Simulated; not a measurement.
LiMnO₂:
```xyz
16
Lattice="5.3377 0.0000 0.0000 0.0000 5.6827 0.0000 -2.4684 0.0000 4.7319" Properties=species:S:1:pos:R:3 pbc="T T T"
Li    -1.8513     3.5174     3.5489
Li    -0.6171     2.1652     1.1830
Mn    -1.8513     0.7573     3.5489
Mn    -0.6171     4.9253     1.1830
O      4.0033     3.6501     0.0000
O      1.3344     2.0326     0.0000
O      1.3344     5.1000     0.0000
O      4.0033     0.5826     0.0000
Li     2.0517     3.5174     1.1830
Li     0.8175     2.1652     3.5489
Mn     2.0517     0.7573     1.1830
Mn     0.8175     4.9253     3.5489
O      0.1002     3.6501     2.3659
O      2.7691     2.0326     2.3659
O      2.7691     5.1000     2.3659
O      0.1002     0.5826     2.3659
```
The run is spin-polarised; directions of the spins, atom by atom: 0 0 ↑ ↑ 0 0 0 0 0 0 ↓ ↓ 0 0 0 0.

Relaxed with PBEsol.

Q: Map the electron localisation function on the plane through (0.000, 0.619, 0.750) spanned by u = [0, 1, 0] and v = [1, 0, 1] in lattice vectors, from DFT-PBEsol with PAW potentials.

A: x is the fraction of u, y of v (the angle between them is 90°; rows are the nearest grid lines); atoms in the plane: Li at (0.00, 0.00), Mn at (0.51, 0.00), O at (0.74, 0.25), O at (0.28, 0.25), Li at (0.00, 0.50), Mn at (0.51, 0.50), O at (0.74, 0.75), O at (0.28, 0.75).
```
y \ x   0.000  0.107  0.179  0.286  0.357  0.464  0.536  0.643  0.714  0.821  0.893   1.00
------  -----  -----  -----  -----  -----  -----  -----  -----  -----  -----  -----  -----
1.00    0.999  0.098  0.035  0.088  0.178  0.840  0.893  0.374  0.094  0.045  0.094  0.999
0.929   0.917  0.023  0.278  0.431  0.153  0.647  0.749  0.176  0.340  0.338  0.027  0.917
0.857   0.015  0.280  0.780  0.820  0.748  0.174  0.243  0.564  0.811  0.801  0.431  0.015
0.786   0.043  0.658  0.849  0.430  0.778  0.219  0.141  0.791  0.473  0.831  0.768  0.043
0.679   0.026  0.560  0.838  0.732  0.820  0.133  0.118  0.784  0.737  0.838  0.694  0.026
0.607   0.147  0.051  0.610  0.739  0.383  0.395  0.529  0.222  0.695  0.660  0.092  0.147
0.536   0.988  0.053  0.070  0.157  0.149  0.796  0.861  0.292  0.135  0.093  0.033  0.988
0.464   0.988  0.053  0.070  0.157  0.149  0.796  0.861  0.292  0.135  0.093  0.033  0.988
0.393   0.147  0.051  0.610  0.739  0.383  0.395  0.529  0.222  0.695  0.660  0.092  0.147
0.321   0.026  0.560  0.838  0.732  0.820  0.133  0.118  0.784  0.737  0.838  0.694  0.026
0.214   0.043  0.658  0.849  0.430  0.778  0.219  0.141  0.791  0.473  0.831  0.768  0.043
0.143   0.015  0.280  0.780  0.820  0.748  0.174  0.243  0.564  0.811  0.801  0.431  0.015
0.0714  0.917  0.023  0.278  0.431  0.153  0.647  0.749  0.176  0.340  0.338  0.027  0.917
0.000   0.999  0.098  0.035  0.088  0.178  0.840  0.893  0.374  0.094  0.045  0.094  0.999
```

The density is the valence pseudo-density with augmentation charge, so density and ELF within about 1 Å of a nucleus are not all-electron values.

Space group P2/c for the relaxed cell shown, Pmmn for the cell it started from. The workflow started from a Materials Project entry (that database holds measured and hypothetical structures alike); the Crystallography Open Database files this formula in space group No. 59, but the cells were not matched. Its standing as an ambient phase is unchecked. The cell was relaxed with PBEsol under the symmetry of its start, as lowered by the spin order; whether a distortion lowers the energy is not shown. The final state is antiferromagnetic, chosen from 5 collinear starts compared on coarse meshes (ties went to the first, and starts can fall back to one state), not a proven ground state. No Hubbard U is applied.

Potentials: the later of the program's two PAW sets.
